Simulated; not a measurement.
RbCl:
```
CELL_PARAMETERS angstrom
      3.93263     0.00000     0.00000
      0.00000     3.93263     0.00000
      0.00000     0.00000     3.93263
ATOMIC_POSITIONS crystal
  Rb 0.00000 0.00000 0.00000
  Cl 0.50000 0.50000 0.50000
```

x, y and z are the axes in which the lattice vectors are written.

Q: Give the high-frequency dielectric tensor and the Born effective charge tensors of the independent atoms from DFPT, DFT-r²SCAN with PAW potentials.

A: 
ε∞:
```
2.54  0.00  0.00
0.00  2.54  0.00
0.00  0.00  2.54
```
Z* of atom 1 (Rb), rows: field, columns: displacement, in e:
```
1.21  0.00  0.00
0.00  1.21  0.00
0.00  0.00  1.21
```
Z* of atom 2 (Cl), rows: field, columns: displacement, in e:
```
-1.21   0.00   0.00
 0.00  -1.21   0.00
 0.00   0.00  -1.21
```

Static charges for comparison (Bader): Rb1 +0.86, Cl2 -0.86 e. Born charges measure polarisation by displacement and can exceed these by far.

Space group Pm-3m (CsCl type). The workflow started from a Materials Project entry (that database holds measured and hypothetical structures alike); the Crystallography Open Database files this formula in space group No. 221, but the cells were not matched. It is not the phase usual at ambient conditions (space group No. 225). Symmetry was held in the r²SCAN relaxation; its stability against distortions is not shown here. Scalar-relativistic: spin–orbit coupling is off unless named, which matters more the heavier the elements.

Potentials: the later of the program's two PAW sets.
